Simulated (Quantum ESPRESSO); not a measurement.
```
CELL_PARAMETERS angstrom
      4.26617     0.00000     0.00000
      0.00000     4.26617     0.00000
      0.00000     0.00000     7.23396
ATOMIC_POSITIONS crystal
  Sr 0.00000 0.50000 0.81341
  Sr 0.50000 0.00000 0.18659
  Br 0.50000 0.00000 0.64623
  Br 0.00000 0.50000 0.35377
  F  0.50000 0.50000 0.00000
  F  0.00000 0.00000 0.00000
```
The cell was made here from a computed Materials Project entry: strained by -2 % along the unique axis and by +1 % across it, atoms relaxed (PBE without dispersion, pw.x of a modified build of Quantum ESPRESSO, symmetry kept). The parent is SrBrF in P4/nmm; whether this form has been observed was not checked. Stability against distortions was not tested.

A lattice sum over point charges, one formal value an element (Sr +2, Br -1, F -1), with no Sternheimer factor, costs far less than a self-consistent run. Taken along the main axis of each site's self-consistent tensor, it gives:

```csv
site,"V along that axis, point charges (a.u.)"
"Sr (atoms 1, 2)",0.001
"Br (atoms 3, 4)",-0.002
"F (atoms 5, 6)",-0.005
```

**Question.** How do the values of a PBE PAW density (pw.x of Quantum ESPRESSO, JTH datasets) with the all-electron reconstruction of Petrilli and co-workers compare?

**Answer.** 
| site | Vzz, PAW (a.u.) | PAW over point charges |
|---|---|---|
| Sr | 0.210 | – |
| Br | -0.224 | – |
| F | -0.036 | 6.8 |
  Cores are frozen. Against all-electron runs on small test molecules, this scheme's |Vzz| missed by −5 % on Br, −6 to +4 % (−29 % in KF) on F. Sr had no test against all-electron runs.
